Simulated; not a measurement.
Ge(SbTe2)2 (GeSb2Te4 type, space group R-3m)

```
CELL_PARAMETERS angstrom
      2.12980     1.22964    13.78483
     -2.12980     1.22964    13.78483
      0.00000    -2.45928    13.78483
ATOMIC_POSITIONS crystal
  Ge 0.00000 0.00000 0.00000
  Sb 0.42244 0.42244 0.42244
  Sb 0.57756 0.57756 0.57756
  Te 0.13028 0.13028 0.13028
  Te 0.86972 0.86972 0.86972
  Te 0.29275 0.29275 0.29275
  Te 0.70725 0.70725 0.70725
```

The slice is a (0001) plane (indices of the conventional cell) through the point (0.870, 0.870, 0.870) (fractional), spanned by u = [1 0 -1] and v = [-1 2 -1] in vectors of this cell: u (4.26 Å) and v (7.38 Å, at 90° to u). It covers one period; positions are fractions (u, v).

The numbers are results of r2SCAN+rVV10 (plane waves to 500 eV, PAW, scalar-relativistic), not measurements. k mesh 9×9×9. Inside the PAW spheres the values are not all-electron values, and peaks at nuclei hang on which shells count as valence. Ge(SbTe2)2 was placed on the GeSb2Te4 prototype; in this space group it isn't among the measured cells at hand, so whether it has been observed is unchecked. Ge(SbTe2)2 was relaxed with its symmetry unable to fall. Spin-orbit coupling is left out, though Sb and Te are heavy.

Question: Predict the map of the electrostatic potential energy of an electron, from the cell's mean on the slice.

Answer: 
```
v \ u   0.00  0.11   0.22   0.33   0.44   0.56   0.67   0.78  0.89
-----  -----  ----  -----  -----  -----  -----  -----  -----  ----
0.94       x     x  <-3.0    2.4    4.3    4.3    2.4  <-3.0     x
0.84   <-3.0  -1.8    2.5    3.9    3.6    3.6    3.9    2.5  -1.8
0.75     5.0   5.1    5.0    4.5    3.9    3.9    4.5    5.0   5.1
0.66     5.7   5.4    4.1    0.7  <-3.0  <-3.0    0.7    4.1   5.4
0.56     5.3   4.4   -1.2      x      x      x      x   -1.2   4.4
0.47     4.7   3.8  <-3.0      x      x      x      x  <-3.0   3.8
0.38     3.7   3.8    2.4  <-3.0      x      x  <-3.0    2.4   3.8
0.28     3.7   4.1    4.6    4.5    3.9    3.9    4.5    4.6   4.1
0.19     1.0   2.2    4.1    5.3    5.7    5.7    5.3    4.1   2.2
0.09       x     x  <-3.0    3.6    5.4    5.4    3.6  <-3.0     x
0.00       x     x      x    1.7    4.7    4.7    1.7      x     x
```

Values: electrostatic potential energy of an electron, from the cell's mean, in eV. Points within 1 Å of a nucleus are blanked (x), as the pseudised field means little there. Values under -3 eV are set to -3. The zero, the cell's mean, hangs on the PAW cores.
